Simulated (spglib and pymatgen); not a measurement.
The cell below is in an arbitrary setting: basis, origin, orientation and order of atoms are not standard.

```xyz
3
Lattice="-1.6348 -2.8316 5.9331 3.2697 0.0000 0.0000 3.2697 0.0000 5.9331" Properties=species:S:1:pos:R:3 pbc="T T T"
S      1.0642    -0.3956     2.9826
S      2.6991    -1.3395     6.0751
V      1.0642    -2.2834     7.4954
```

Task: Determine the space group and list the independent atoms.

Result: Trigonal, point group -3m, Pearson symbol hP3, CdI2 type structure; the primitive cell holds 3 atoms. Sites, in one of the equivalent choices of origin:

Space group P-3m1 (No. 164); a = b = 3.2697 Å, c = 5.9331 Å, α = β = 90.00°, γ = 120.00°

| atom | site | symmetry | x | y | z |
|---|---|---|---|---|---|
| V | 1a | -3m. | 0.0000 | 0.0000 | 0.0000 |
| S | 2d | 3m. | 0.3333 | 0.6667 | 0.2394 |

Structure: Materials Project mp-9561, relaxed with DFT. Analysis: spglib and pymatgen, 0.01 Å.
